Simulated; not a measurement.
BaCuSF:
```yaml
crystal:
  lattice:
    - [4.03497, 0.00000, 0.00000]
    - [0.00000, 4.03497, 0.00000]
    - [0.00000, 0.00000, 8.96159]
  atoms:
    - { symbol: Ba, position: [0.00000, 0.50000, 0.81973] }
    - { symbol: Ba, position: [0.50000, 0.00000, 0.18027] }
    - { symbol: Cu, position: [0.50000, 0.50000, 0.50000] }
    - { symbol: Cu, position: [0.00000, 0.00000, 0.50000] }
    - { symbol: S, position: [0.00000, 0.50000, 0.35613] }
    - { symbol: S, position: [0.50000, 0.00000, 0.64387] }
    - { symbol: F, position: [0.50000, 0.50000, 0.00000] }
    - { symbol: F, position: [0.00000, 0.00000, 0.00000] }
```

Relaxed with PBEsol. Special points in fractions of this cell's reciprocal vectors: Γ (0.000, 0.000, 0.000); X (0.000, 0.500, 0.000); M (0.500, 0.500, 0.000); Z (0.000, 0.000, 0.500); R (0.000, 0.500, 0.500); A (0.500, 0.500, 0.500).

### Question
List the band energies nearest the valence-band maximum at these points for PBEsol (plane waves, PAW).

### Answer
In eV from the valence-band maximum; about four levels below and three above (degenerate sets whole), none deeper than 8.9 eV; points with the same levels are listed once.

```tsv
k	below	above
Γ	-1.31 -0.58 0.00 0.00	1.48 1.93 2.23
X	-0.70 -0.70 -0.66 -0.66	2.31 2.31 3.19 3.19
M	-1.71 -1.71 -1.19 -1.19	3.15 3.15 4.56 4.56
Z	-1.31 -0.64 -0.01 -0.01	1.67 1.83 2.53
R	-0.67 -0.67 -0.64 -0.64	2.48 2.48 3.10 3.10
A	-1.74 -1.74 -1.19 -1.19	3.27 3.27 4.63 4.63
```

Space group P4/nmm. The first step of the workflow began from a Materials Project structure, measured or hypothetical; the Crystallography Open Database copy checked does not list it. Whether it is the stable phase at ambient conditions was not checked. The PBEsol relaxation kept the symmetry of its start; whether a distortion lowers the energy is not shown. No spin polarisation was allowed. No Hubbard U is applied. Spin–orbit coupling is left out wherever it is not named.

Potentials: the earlier of the program's two PAW sets. The files were generated under PBE; for other functionals the program regenerates the frozen cores, and for LDA and PBEsol the local potential too.
